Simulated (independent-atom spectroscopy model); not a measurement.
# X-ray reflectivity of Sn / ZrN / GaAs

Model calculation of the specular X-ray reflectivity by Parratt recursion with Névot-Croce roughness and Henke factors; no beam divergence or background; θ is the grazing angle of incidence, not 2θ. Photon energy 8047.8 eV; layers from the top.

```
layer  density (g/cm³)  thickness (nm)  roughness of its top (nm)
   Sn             7.01            14.3                       0.63
  ZrN             6.75            8.05                        0.9
 GaAs             5.32       substrate                       0.39
```

(θ (°), log₁₀ R): (0.090, -0.03), (0.130, -0.04), (0.170, -0.05), (0.210, -0.07), (0.250, -0.10), (0.290, -0.14), (0.330, -0.24), (0.370, -0.58), (0.410, -1.10), (0.450, -1.14), (0.490, -1.51), (0.530, -2.01), (0.570, -1.90), (0.610, -1.90), (0.650, -2.19), (0.690, -2.57), (0.730, -2.53), (0.770, -2.49), (0.810, -2.70), (0.850, -3.09), (0.890, -3.09), (0.930, -2.92), (0.970, -2.99), (1.010, -3.33), (1.050, -3.74), (1.090, -3.54), (1.130, -3.39), (1.170, -3.52), (1.210, -3.92), (1.250, -4.14), (1.290, -3.89), (1.330, -3.83), (1.370, -4.06), (1.410, -4.56), (1.450, -4.55), (1.490, -4.23), (1.530, -4.22), (1.570, -4.52), (1.610, -5.14), (1.650, -4.95)

The reflectivity stays below one half from 0.37° on. Away from its ends the grid shows 7 minima deeper than 0.02 in log₁₀ R, and log₁₀ R is -4.9 at 1.65°.
